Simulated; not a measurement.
# TiAl3-type RaGa3

Computed with an electronic-structure code (plane waves, PAW, 600 eV cutoff): PBEsol, scalar-relativistic, no spin polarisation, Γ-centred 8×8×8 mesh, 0.05 eV Gaussian smearing; PAW files: the program's generated set soft_2.

Space group I4/mmm (No. 139). a = 5.237 Å, b = 5.237 Å, c = 7.390 Å, α = 90.00°, β = 90.00°, γ = 90.00°
| atom | site | symmetry | x | y | z |
| --- | --- | --- | --- | --- | --- |
| Ra | 2a | 4/mmm | 0.0000 | 0.0000 | 0.0000 |
| Ga | 2b | 4/mmm | 0.0000 | 0.0000 | 0.5000 |
| Ga | 4d | -4m2 | 0.0000 | 0.5000 | 0.2500 |

The structure was built from a prototype; whether the compound forms in it isn't claimed.

The cell above was scaled in volume, and shape and atoms were relaxed at each volume within its symmetry. Energies are counted from the cell above.

```tsv
V (Å³/atom)	ΔE (meV/atom)	P (GPa)
24.32	?	?
24.83	1.3	0.8
25.34	0.0	0.0
25.84	1.2	-0.7
26.35	4.5	-1.4
```

**Question.** Fill in the withheld row.

**Answer.** ΔE (meV/atom): 5.3, P (GPa): 1.7.

**Question.** What do the points give for the equilibrium volume, the bulk modulus and its pressure derivative (third-order Birch–Murnaghan)?

**Answer.** V0 = 25.34 Å³/atom, B0 = 39 GPa, B0′ = 4.4.

B0·V0 = 38.7 GPa × 25.34 Å³ = 6.12 eV/atom sets the scale: near the minimum ΔE ≈ ½ B0 V0 x², with x = V/V0 − 1, and a pressure of 0.4 GPa squeezes the volume by about 1 %. At the ends of the curve: x = −4.0 % predicts 4.9 meV/atom and the run gives 5.3; x = +4.0 % predicts 4.9 meV/atom and the run gives 4.5. The curve is steeper than the parabola on the compressed side and flatter on the expanded side: the bulk modulus rises with pressure.

No spin–orbit coupling, a notable omission for heavy elements. The run is a metal.

Wall-clock times with 4 atoms in the input, where recorded: PBEsol fixed-volume relaxation (4 runs), 13 to 14 s each; PBEsol single point, 22 s. They ran on 4 threads (processor not recorded). The times give a sense of scale, and aren't a controlled comparison. The program was a development build.
